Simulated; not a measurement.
SiSe2 (SiS2 type, space group Ibam): scan of one atom of the cell

Starting cell, SiSe2 (SiS2 type, space group Ibam):

```
CELL_PARAMETERS angstrom
     -3.15068     4.65079     2.92779
      3.15068    -4.65079     2.92779
      3.15068     4.65079    -2.92779
ATOMIC_POSITIONS crystal
  Se 0.87171 0.79484 0.66655
  Se 0.37171 0.70516 0.07686
  Se 0.62829 0.29484 0.92314
  Se 0.12829 0.20516 0.33345
  Si 0.75000 0.75000 0.00000
  Si 0.25000 0.25000 0.00000
```

In this cell atom 2 (Se, nearest neighbour Si at 2.289 Å; its periodic images, the nearest 5.86 Å away, move with it) is moved by s towards the nearest neighbour, unit vector (-0.565, 0.521, -0.640); all other atoms and the cell stay fixed.

Level of theory: PBEsol (plane waves to 420 eV, PAW, scalar-relativistic). k mesh 6×6×6 (Γ-centred), Fermi-Dirac smearing 0.05 eV. Energies are smeared free energies. Compression counts positive. F∥ is the force on the atom along that direction. F⊥ is the part of the force across the line. SiSe2 was relaxed with its symmetry unable to fall. The zero of ΔE is the undisplaced structure.

| s (Å) | ΔE (meV/cell) | |F⊥| (eV/Å) | F∥ (eV/Å) | P (GPa) |
|---|---|---|---|---|
| -0.230 | 255 | 0.631 | 1.946 | -1.64 |
| -0.184 | 172 | 0.516 | 1.678 | -1.40 |
| -0.138 | 102 | 0.394 | 1.359 | -1.11 |
| -0.092 | 48 | 0.266 | 0.980 | -0.79 |
| -0.046 | 13 | 0.135 | 0.531 | -0.42 |
| 0.000 | 0 | 0.001 | -0.001 | 0.01 |
| 0.046 | 14 | 0.138 | -0.630 | 0.48 |
| 0.092 | 60 | 0.277 | -1.374 | 1.02 |
| 0.138 | 143 | 0.417 | -2.253 | 1.64 |
| 0.184 | 269 | 0.555 | -3.292 | 2.34 |
| 0.230 | 448 | 0.692 | -4.520 | 3.13 |

What the scan shows:

| Property | Result |
|---|---|
| Energy at s = 0.230 Å | 448 meV/cell |
| Force along the line at s = -0.230 Å | 1.95 eV/Å |
| Symmetry of the curve | not even: the positive side lies higher at ±0.230 Å |
| Shape of the curve | a single well with its minimum at or next to zero displacement |
| Force constant k = d²E/ds² at s = 0 (finite differences) | 12.6 eV/Å² |
| Harmonic estimate at the end of the scan | ½ks² = 332 meV/cell against the computed 448 meV/cell, so the well is stiffer than harmonic there |

(For displaced atoms, the force is minus the slope of the energy, and its curvature is a force constant, which sets phonon frequencies.)
